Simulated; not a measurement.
An acoustic mirror alternates quarter-wave layers of high and low impedance; the larger the ratio, the fewer layers.

bcc W serves as the reference. Each row is paired with the reference. Frequency 3.5 GHz, 2 pairs, polycrystalline averages.

Computed with a plane-wave PAW program. density: PBE, relaxed cell; longitudinal speed: PBE, elastic tensor, Hill average.

Runs started from generated or typed cells: ZnO; bcc W; MgO (from a cinnabar-type cell, which relaxed to rock salt); MgS. Spin–orbit coupling is left out unless named.

The figures follow from the printed values by these rules: Z = ρ v_l; layer = v_l/4f; ratio = larger Z over smaller Z; isolation ≈ 20 × 2 × log₁₀(ratio), up to a constant set by the substrate.

```tsv
crystal	density (g/cm³)	v_l (km/s)	impedance (MRayl)	quarter wave (nm)	impedance ratio	isolation (dB)
ZnO (wurtzite)	5.48	5.80	…	…	…	…
HfN (rock salt)	13.59	5.87	…	…	…	…
bcc W, reference	18.92	5.14	97.25	367	1.000	0
MgO (rock salt)	3.48	9.36	32.57	669	2.986	19
LiNbO3	4.51	6.26	28.23	447	3.445	21
KF (rock salt)	2.42	4.60	11.13	329	8.738	38
MgS (rock salt)	2.62	7.39	19.36	528	5.023	28
CdF2 (fluorite)	6.07	4.61	…	…	…	…
```

**Question.** Complete the blanks.

**Answer.** 
- ZnO: Z = 5.48 × 5.80 = 31.78 MRayl; quarter wave: 5.80 km/s/(4 × 3.5 GHz) = 414 nm; impedance ratio: larger of 31.78/97.25 and its inverse = 3.060; isolation: 20 × 2 × log₁₀(3.060) = 19 dB.
- HfN: Z = 13.59 × 5.87 = 79.77 MRayl; quarter wave: 5.87 km/s/(4 × 3.5 GHz) = 419 nm; impedance ratio: larger of 79.77/97.25 and its inverse = 1.219; isolation: 20 × 2 × log₁₀(1.219) = 3 dB.
- CdF2: Z = 6.07 × 4.61 = 27.98 MRayl; quarter wave: 4.61 km/s/(4 × 3.5 GHz) = 329 nm; impedance ratio: larger of 27.98/97.25 and its inverse = 3.476; isolation: 20 × 2 × log₁₀(3.476) = 22 dB.

In order of impedance ratio, highest first: KF (8.738 ± 0.56), MgS (5.023 ± 0.32), CdF2 (3.476 ± 0.22) ≈ LiNbO3 (3.445 ± 0.22), ZnO (3.060 ± 0.20) ≈ MgO (2.986 ± 0.19), HfN (1.219 ± 0.078). The ± follows from allowances picked for this note (density 4 %, longitudinal speed 5 %), carried to first order and added in quadrature, each row's own inputs moving alone; ≈ joins neighbours closer than their two ± added in quadrature.

Sputtered films are textured or amorphous and softer than these crystals; shear waves need a mirror of their own. Where several phases of a formula are at hand, those over 0.1 eV/atom above the lowest were not drawn (by r²SCAN where it compared them, else by the largest value; a layered or molecular lowest phase counts only with a dispersion term); other phases could lie lower still. Rows are a sample by related chemistry or structure, familiar materials first, kept where one row at least reaches a ratio of 2.5. Limits of the draw: impedance over 8 MRayl; for moduli and speeds, an anisotropy index under 2.5, no layered crystals; no unfamiliar magnets, and cubic perovskites only if shown or known to be stable. As a rule kept out of such tables: 4f compounds, open-shell compounds run without a Hubbard term, cells found unstable in the tests at hand, cells close to a higher symmetry, and runs set to a pressure or over 12 % in volume from the crystal's fullest run.
